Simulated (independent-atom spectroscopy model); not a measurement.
Data sheet for HoMoBrO₄ from an independent-atom model

Density 5.338 g/cm³ (from a DFT-relaxed cell); formula mass 405 g/mol; mass fractions Ho 40.7 %, Mo 23.7 %, Br 19.7 %, O 15.8 %.

**Photoelectron survey.** Peak areas are calculated for a homogeneous solid (computed cross sections, dipole angular factors, TPP-2M paths, tabulated binding energies of the elements, no chemical shifts). The TPP-2M gap parameter is set to 0, which shortens the paths if the solid is an insulator. At this photon energy non-dipole terms are ignored and TPP-2M is extrapolated. Listed are full shells bound by more than 14 eV, with kinetic energy above 150 eV and area above 1 % of the strongest (a doublet is listed only if both partners pass the cuts on binding and kinetic energy, and then whole if its stronger partner passes 1 %); Auger lines and the 2s levels of N, O and F are left out, and shallow levels are bands in real solids.

Conditions: photon energy 2984.3 eV, 54.7° between source and analyser.

```
binding energy (eV)  assignment  relative intensity
               24.1    Ho 5p3/2                 2.9
               30.8    Ho 5p1/2                 1.6
               35.5    Mo 4p3/2                 3.4
               37.6    Mo 4p1/2                 1.8
               49.3       Ho 5s                 1.6
               63.2       Mo 4s                 2.2
               69.0    Br 3d5/2                 2.7
               70.0    Br 3d3/2                 1.9
              160.0       Ho 4d                40.7
              182.0    Br 3p3/2                11.0
              189.0    Br 3p1/2                 5.9
              227.9    Mo 3d5/2                10.1
              231.1    Mo 3d3/2                 7.0
              257.0       Br 3s                 7.3
              308.2    Ho 4p3/2                21.1
              343.5    Ho 4p1/2                10.7
              394.0    Mo 3p3/2                21.8
              411.6    Mo 3p1/2                11.6
              432.4       Ho 4s                 8.6
              506.3       Mo 3s                11.1
              532.0        O 1s                26.0
             1351.0    Ho 3d5/2               100.0
             1392.0    Ho 3d3/2                70.0
             1550.0    Br 2p3/2                55.1
             1596.0    Br 2p1/2                28.5
             1741.0    Ho 3p3/2                50.8
             1782.0       Br 2s                21.6
             1923.0    Ho 3p1/2                21.5
             2128.0       Ho 3s                12.7
             2520.0    Mo 2p3/2                48.9
             2625.0    Mo 2p1/2                21.9
```

**X-ray optical constants.** Calculated from Henke scattering factors for independent atoms, n = 1 − δ + iβ; rough below about 100 eV and near edges. The attenuation length counts photoabsorption alone, and no critical angle is given where β exceeds 0.3 δ.

| hν (eV) | δ | β | attenuation length (μm) | critical angle (°) |
| --- | --- | --- | --- | --- |
| 120 | 1.966e-02 | 1.043e-02 | 0.0788 | – |
| 133 | 1.588e-02 | 8.575e-03 | 0.0865 | – |
| 277 | 4.922e-03 | 3.575e-03 | 0.0996 | – |
| 2050 | 1.974e-04 | 6.318e-05 | 0.762 | – |
| 2293.2 | 1.616e-04 | 4.416e-05 | 0.974 | 1.03 |
| 4510.8 | 4.633e-05 | 5.704e-06 | 3.83 | 0.552 |
| 5190 | 3.495e-05 | 3.439e-06 | 5.53 | 0.479 |
| 5414.7 | 3.206e-05 | 2.949e-06 | 6.18 | 0.459 |
| 9251.7 | 1.069e-05 | 9.829e-07 | 10.8 | 0.265 |
| 22162.9 | 1.949e-06 | 9.130e-08 | 48.8 | 0.113 |

The total electron density is 1.40 per Å³.

**Photon attenuation.** Mixture-rule values, computed from tabulated elemental coefficients (Elam et al. 2002): photoabsorption, coherent and incoherent scattering.

| hν (keV) | μ/ρ (cm²/g) | half-value layer (mm) | photo (%) | coherent (%) | incoherent (%) |
| --- | --- | --- | --- | --- | --- |
| 5 | 370.1 | 0.00351 | 98.8 | 1.2 | 0.0 |
| 8.23 | 179.8 | 0.00722 | 98.3 | 1.7 | 0.0 |
| 17.48 | 48.39 | 0.0268 | 97.1 | 2.7 | 0.2 |
| 30 | 17.11 | 0.0759 | 95.6 | 3.8 | 0.6 |
| 40 | 7.901 | 0.164 | 93.2 | 5.3 | 1.5 |
| 122.1 | 1.116 | 1.16 | 83.9 | 5.9 | 10.2 |
| 200 | 0.3650 | 3.56 | 64.7 | 7.4 | 28.0 |
| 300 | 0.1805 | 7.19 | 43.0 | 7.0 | 50.1 |
| 451 | 0.1105 | 11.8 | 24.2 | 5.2 | 70.6 |
| 511 | 0.09838 | 13.2 | 19.9 | 4.6 | 75.5 |
